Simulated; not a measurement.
ZrNi2: settings compared

input.yaml:

```yaml
crystal:
  lattice:
    - [0.0, 0.0, 3.702252]
    - [2.669502, 0.0, 0.0]
    - [1.334751, 3.985475, -1.851126]
  atoms:
    - { symbol: Zr, position: [0.0, 0.0, 0.0] }
    - { symbol: Ni, position: [0.334, 0.666, 0.668] }
    - { symbol: Ni, position: [0.666, 0.334, 0.332] }
  symmetry: { tolerance: 0.0003 }
kpoints:
  mp_grid: { grid: [7, 7, 7], shift: [0, 0, 0] }
magnetization:
  spin_polarized: false
scf:
  occupations: { method: fermi_dirac }
hamiltonian:
  pseudopotentials: { kind: paw }
  xc: pbe
basis:
  ecutwfc: 420
output:
  forces: true
  stress: true
  eigenvalues: true
  write_density: true
  write_potential: true
  elf: true
  volumetric_format: npy
relax:
  max_steps: 40
  cell: {}
```

The command:

```bash
dft run input.yaml --threads 1 --pin off --max-ram 2560MiB --backend cpu --events-out ev --progress --plain --runs-dir out
```

Origin of the cell: a known structure type with other elements, at an estimated volume, so it need not be a known compound.

The smearing width isn't typed, so it takes its default of 0.1 eV.

Output of this run (shortened):

```
SCF iter   1: F=—  HF=-15863.953738 eV  Δρ=9.63e-3  dr2=2.48e-2
SCF iter   2: F=—  HF=-15863.952333 eV  Δρ=3.23e-3  dr2=3.72e-3
SCF iter   3: F=—  HF=-15863.952023 eV  Δρ=1.26e-3  dr2=7.06e-4
SCF iter   4: F=—  HF=-15863.951963 eV  Δρ=2.47e-4  dr2=1.53e-5
SCF iter   5: F=—  HF=-15863.951962 eV  Δρ=7.69e-5  dr2=1.93e-6
SCF iter   6: F=—  HF=-15863.951962 eV  Δρ=1.95e-5  dr2=1.29e-7
SCF iter   7: F=-15863.951962 eV  HF=-15863.951962 eV  Δρ=5.32e-6  dr2=7.83e-9
relax step   1: F+E_penalty+E_count = -15863.951962 eV  Δ(F+E_penalty+E_count) = +0.000e0 eV  max|allowed force component| = 8.024e-1 eV/Å  Δτ_max = 0.0000 Å  P = +17.087 GPa  Ω = 39.389 Å³ […]
relax step   2: F+E_penalty+E_count = -15864.238751 eV  Δ(F+E_penalty+E_count) = -2.868e-1 eV  max|allowed force component| = 2.545e-1 eV/Å  Δτ_max = 0.0339 Å  P = +2.798 GPa  Ω = 42.419 Å³ […]
relax step   3: F+E_penalty+E_count = -15864.342971 eV  Δ(F+E_penalty+E_count) = -1.042e-1 eV  max|allowed force component| = 2.559e-2 eV/Å  Δτ_max = 0.0174 Å  P = -0.332 GPa  Ω = 43.317 Å³ […]
relax step   4: F+E_penalty+E_count = -15864.394167 eV  Δ(F+E_penalty+E_count) = -5.120e-2 eV  max|allowed force component| = 1.708e-1 eV/Å  Δτ_max = 0.0006 Å  P = -0.315 GPa  Ω = 43.301 Å³ […]
relax step   5: F+E_penalty+E_count = -15864.398291 eV  Δ(F+E_penalty+E_count) = -4.123e-3 eV  max|allowed force component| = 1.199e-1 eV/Å  Δτ_max = 0.0098 Å  P = +0.244 GPa  Ω = 43.145 Å³ […]
[… 9 lines left out …]
relax step  15: F+E_penalty+E_count = -15864.437514 eV  Δ(F+E_penalty+E_count) = -2.763e-4 eV  max|allowed force component| = 5.089e-4 eV/Å  Δτ_max = 0.0000 Å  P = +0.014 GPa  Ω = 43.715 Å³  stress off target by 5.72e-2 GPa […]
relax step  16: F+E_penalty+E_count = -15864.437570 eV  Δ(F+E_penalty+E_count) = -5.615e-5 eV  max|allowed force component| = 9.627e-4 eV/Å  Δτ_max = 0.0000 Å  P = +0.011 GPa  Ω = 43.721 Å³ […]
relax step  17: F+E_penalty+E_count = -15864.437582 eV  Δ(F+E_penalty+E_count) = -1.250e-5 eV  max|allowed force component| = 3.114e-3 eV/Å  Δτ_max = 0.0008 Å  P = -0.028 GPa  Ω = 43.737 Å³ […]
relax step  18: F+E_penalty+E_count = -15864.437590 eV  Δ(F+E_penalty+E_count) = -7.707e-6 eV  max|allowed force component| = 1.855e-3 eV/Å  Δτ_max = 0.0009 Å  P = +0.031 GPa  Ω = 43.716 Å³ […]
relax step  19: F+E_penalty+E_count = -15864.437588 eV  Δ(F+E_penalty+E_count) = +1.965e-6 eV  max|allowed force component| = 1.857e-3 eV/Å  Δτ_max = 0.0000 Å  P = +0.031 GPa  Ω = 43.716 Å³  stress off target by 4.18e-2 GPa […]
SCF 19 converged in 6 iterations: F = -15864.437588 eV  dr2 = 4.77e-13
basis re-selected at this cell: Δ(F+E_penalty+E_count) = +1.965e-6 eV, ΔP = +0.001 GPa vs the last step (what re-selecting the basis moved, of the pressure what is left beyond the Pulay corre […]
SCF converged after 6 iterations
Free energy (F): -15864.437588 eV
Harris-Foulkes:  -15864.437588 eV  (|F-HF|=3.64e-12)
Internal energy: -15864.350263 eV  (E = F + TS)
E sigma→0 (E₀):  -15864.393926 eV
Entropy (-TS):   -0.087325 eV (-29.108 meV/atom)
Fermi energy:    16.191370 eV
--- Per-component energies (eV) ---
  E_band       = -691.602351
  E_kinetic    = 902.644721
  E_local      = -8482.311695  (includes V_loc(G=0)·N_el)
  E_nonlocal   = 1354.297594
  E_hartree    = 3542.303799
  E_xc         = -331.830547
  E_vxc        = -410.321684  (∫ρ·V_xc dr)
  E_paw        = -6218.341875  (= ΣΔE_a)
  E_vpaw       = -1140.519957  (= ΣTr[D̂ρ^β])
  E_aug_tail   = 0.001135  (compensation charges beyond the density's cutoff)
  E_ewald      = -6631.113396
  E_smearing   = -0.087325  (= −TS)
  Σ components = -15864.437588   (vs F -15864.437588, Δ=0.00e0)
--- Forces (eV/Å), atoms counted from 1 ---
  atom   1  Zr    -0.000000     0.000000    -0.000000
  atom   2  Ni     0.000000     0.001857    -0.000000
  atom   3  Ni    -0.000000    -0.001857     0.000000
  max |Σ_I F_I| component: 0.0 eV/Å
--- Stress (GPa, compression-positive) ---
        0.035782       0.000000      -0.000000
        0.000000       0.016412       0.000000
       -0.000000       0.000000       0.041771
  P = ⅓ Tr σ = 0.0313 GPa (0.313 kbar)
--- Relaxed structure (16 steps of the walk, 16 accepted, 3 SCFs on fresh bases) ---
  F+E_penalty+E_count = -15864.437588 eV   max|allowed force component| = 1.857e-3 eV/Å   (the final SCF, on the basis selected at the relaxed cell)
  cell:  # Å, volume = 43.7158 Å³
    - [0.0, 0.0, 3.270133]
    - [3.277731, 0.0, 0.0]
    - [1.638865, 4.078496, -1.635067]
  atoms:
    - { symbol: Zr, position: [0.0, 0.0, 0.0] }
    - { symbol: Ni, position: [0.331932, 0.668068, 0.663864] }
    - { symbol: Ni, position: [0.668068, 0.331932, 0.336136] }
```

The same input was run again with these changes:

1. `basis.ecutrho_ratio` default → 6; `scf.mixing.preconditioner` default → ldos
2. `scf.mixing.algorithm` default → broyden; `scf.mixing.beta` default → 0.1; `scf.mixing.ndim` default → 2; `basis.xc_grid` default → 4
3. `scf.mixing.algorithm` default → msr1; `scf.mixing.beta` default → 0.5
4. `kpoints.mp_grid.grid` [7, 7, 7] → [7, 6, 8]; `scf.max_iter` default → 100

| run | end | SCF iterations | volume (Å³/atom) | max force component (eV/Å) | moment (μB) | ΔE(σ→0) (meV/atom) |
| --- | --- | --- | --- | --- | --- | --- |
| base | converged | 125 | 14.57 | 0.002 | – | 0 |
| 1 | converged | 127 | 14.57 | 0.003 | – | 0.00 |
| 2 | converged | 282 | 14.57 | 0.002 | – | 0.00 |
| 3 | converged | 142 | 14.57 | 0.002 | – | 0.00 |
| 4 | converged | 92 | 14.57 | 0.001 | – | -2.69 |

Energies are compared only where functional, datasets, charge and starting cell are the same.

Caveats of the base run: no dispersion correction, so spacings can come out too large where layers or molecules are weakly bound; no spin polarisation, so a magnetic state may lie lower; the k mesh is coarse if the cell is a metal; the relaxation held the start's symmetry, so the end may be a saddle point.

Run 4: the k mesh keeps only part of the crystal's symmetry.

The base run ran for 51 s of wall time on 1 CPU thread(s) of a shared host, from the program's own first density.
